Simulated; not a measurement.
Monolayer Pt (flat triangular-type, P6/mmm in the vacuum cell, 1 atoms) under equal strain ε along x and y, atoms relaxed, DFT-r²SCAN+D4 with PAW potentials. Strained cells keep size and symmetry, so buckling is not allowed; words on stability below refer to the unstrained layer.

| ε (%) | tension xx (N/m) |
|---|---|
| -4 | -14.02 |
| -2 | -6.03 |
| 0 | 0.00 |
| 2 | 4.48 |
| 4 | ? |

Question: Fit the shown tensions and predict the withheld one.

Answer: A parabola gives σ = 0.06 + 263.8ε + (-2194)ε² N/m, whose slope estimates C11 + C12. At ε = 0.04 that is 7.10 N/m. The run itself gave 7.74 N/m.

The layer was typed in or built on a layer type; whether it exists free-standing was not checked. It is flat by the symmetry kept. Symmetry was held in the r²SCAN+D4 relaxation; its stability against distortions is not shown here. The workflow began spin-polarised and lost its moments. All tensions are for the non-magnetic state. The cell computed holds one atom, so no antiferromagnetic order was within reach. The pairwise dispersion correction was not fitted to metals. Spin–orbit coupling is left out wherever it is not named.

Potentials: the later of the program's two PAW sets.
